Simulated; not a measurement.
From formation energies to a reaction energy: Na2Sb5

Level of theory: DFT PBE, scalar-relativistic, plane waves, PAW. All cells share a 420 eV cutoff and Γ-centred k meshes spaced at most about 0.3 Å⁻¹ (about 0.25 or finer for metals, 2π included). No spin polarisation.

The zero of energy is the elements' standard structures at the same level; no fitted shifts are applied.

Temperature and zero-point effects are left out. Spin–orbit coupling, which can matter for Sb, is left out.

A trial structure of Na2Sb5 (reached from: random cell; relaxed: space group F-43m (No. 216), a = 11.045 Å) has a formation energy of 0.290 eV/atom. It holds Sb–Sb bonds in all directions (shortest 2.93 Å). At its composition the lowest mixture among the elements and 2 reference phases computed alike (others may be missing) consists of these:

| phase | source | ΔE_f (eV/atom) |
| --- | --- | --- |
| Sb (solid) | element | -0.002 |
| NaSb (P2_1/c) | Materials Project | -0.337 |

The lowest database cell of Sb (-0.002) lies slightly below the reference, hence the non-zero entry.

Task: Write the balanced decomposition and find its energy per atom, per formula unit and per mole of formula units.

Result: Balancing Na and Sb gives Na2Sb5 → 3 Sb + 2 NaSb. The left side holds 7 atoms, and the products take 3/7 (Sb) and 4/7 (NaSb) of them. The mixture therefore lies at 3/7 × (-0.002) + 4/7 × (-0.337) = -0.193 eV/atom. The reaction energy is -0.193 − (0.290) = -0.483 eV/atom. Times 7 atoms that is -3.381 eV per Na2Sb5, and times 96.485 it is -326 kJ per mole of Na2Sb5. Decomposition is downhill, so the trial structure is unstable against this mixture.
